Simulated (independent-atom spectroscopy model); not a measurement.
Ion backscattering of Na₅LiCo₂P₂C₂O₁₄

Material: Na₅LiCo₂P₂C₂O₁₄, density 2.979 g/cm³ (from a DFT-relaxed cell). Simulated ion backscattering from a thin film (Rutherford cross sections with L'Ecuyer screening, mean atomic weights, no energy loss or resonances); ideal resolution, and atoms about as light as the ion give no peak.

Conditions: 1 MeV ⁴He ions, scattering angle 160°.

```tsv
energy (keV)	assignment	relative intensity	kinematic factor	cross section (b/sr)
77	Li	0.29	0.0773	0.0230
260	C	4.0	0.2604	0.159
371	O	55.2	0.3708	0.312
505	Na	39.7	0.5053	0.628
604	P	30.3	0.6040	1.20
768	Co	100.0	0.7681	3.95
```
